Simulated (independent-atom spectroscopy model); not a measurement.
# X-ray reflectivity of NiO / Ir / CdTe / MoS₂ / SiO₂

Calculated: specular X-ray reflectivity by Parratt recursion with Névot-Croce roughness and Henke factors; no beam divergence or background; θ is the grazing angle of incidence, not 2θ. Photon energy 8047.8 eV; layers from the top.

| layer | density (g/cm³) | thickness (nm) | roughness of its top (nm) |
| --- | --- | --- | --- |
| NiO | 6.15 | 47.7 | 0.87 |
| Ir | 20.33 | 2.44 | 0.81 |
| CdTe | 5.23 | 44.7 | 0.79 |
| MoS₂ | 4.83 | 2.32 | 0.53 |
| SiO₂ | 2.2 | substrate | 0.47 |

(θ (°), log₁₀ R): (0.060, 0.00), (0.070, 0.00), (0.080, 0.00), (0.090, 0.00), (0.100, 0.00), (0.110, -0.01), (0.120, -0.01), (0.130, -0.01), (0.140, -0.01), (0.150, -0.01), (0.160, -0.01), (0.170, -0.01), (0.180, -0.01), (0.190, -0.01), (0.200, -0.01), (0.210, -0.01), (0.220, -0.01), (0.230, -0.01), (0.240, -0.02), (0.250, -0.02), (0.260, -0.02), (0.270, -0.02), (0.280, -0.02), (0.290, -0.03), (0.300, -0.03), (0.310, -0.03), (0.320, -0.04), (0.330, -0.06), (0.340, -0.15), (0.350, -1.04), (0.360, -0.24), (0.370, -0.41), (0.380, -1.63), (0.390, -0.50), (0.400, -0.36), (0.410, -0.46), (0.420, -0.85), (0.430, -1.09), (0.440, -0.65), (0.450, -0.53), (0.460, -0.57), (0.470, -0.75), (0.480, -1.07), (0.490, -1.13), (0.500, -0.84), (0.510, -0.71), (0.520, -0.72), (0.530, -0.84), (0.540, -1.06), (0.550, -1.29)

The reflectivity stays below one half from 0.37° on. Away from its ends the grid shows 4 minima deeper than 0.02 in log₁₀ R, and log₁₀ R is -1.3 at 0.55°.
